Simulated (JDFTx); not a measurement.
Ag2F(0001) slab cut from bulk Ag2F (space group P-3m1, indices of the conventional cell, lattice of the Materials Project entry mp-1391, not re-optimised): 4 atoms in 4 planes, a 1x1 cell of 7.77 Å² (|a| = 2.995, |b| = 2.995 Å), 5.7 Å between the outermost planes, F outermost, slab composition Ag2F2, cell height 21.7 Å, 8×8×1 k mesh, Fermi smearing 0.01 Ha, no spin polarisation. Whether this polymorph is the ambient one wasn't checked.

All numbers are PBE, GBRV ultrasoft potentials, plane waves to 20/100 Ha results from a modified build of JDFTx, not measurements. Vacuum. The outer atoms relax from bulk positions, keeping the cell's symmetry; the lattice is not PBE's own optimum in this code, and that strain can shift the moves by a few hundredths of an ångström. Input:

```
lattice \
  5.6599189804 -2.8299594902 0.0000000000 \
  0.0000000000 4.9016336051 0.0000000000 \
  0.0000000000 0.0000000000 41.0070569044
coords-type Lattice
ion Ag 0.3333333330 0.6666666670 -0.0510294370 0
ion Ag 0.6666666670 0.3333333330 0.0510294370 0
ion F 0.0000000000 0.0000000000 -0.1319271890 1
ion F 0.0000000000 0.0000000000 0.1319271890 1
ion-species pseudo/ag_pbe_v1.4.upf
ion-species pseudo/f_pbe_v1.4.upf
elec-cutoff 20 100
elec-ex-corr gga-PBE
coulomb-interaction Slab 001
coulomb-truncation-embed 0 0 0
kpoint-folding 8 8 1
elec-smearing Fermi 0.01
lcao-params 10
elec-n-bands 37
electronic-scf nIterations 100 energyDiffThreshold 1e-07
ionic-minimize nIterations 10 energyDiffThreshold 1e-5 knormThreshold 4e-4
dump-name vac.$VAR
dump End State Ecomponents EigStats BandEigs Forces ElecDensity IonicPositions Fillings Kpoints Dtot
```

How far do the free atoms of the upper face move along the normal, and how much energy is released?

F (atom 4) -0.34 Å (positive: outward). The free energy falls by 0.671 eV per cell, 692 mJ/m².
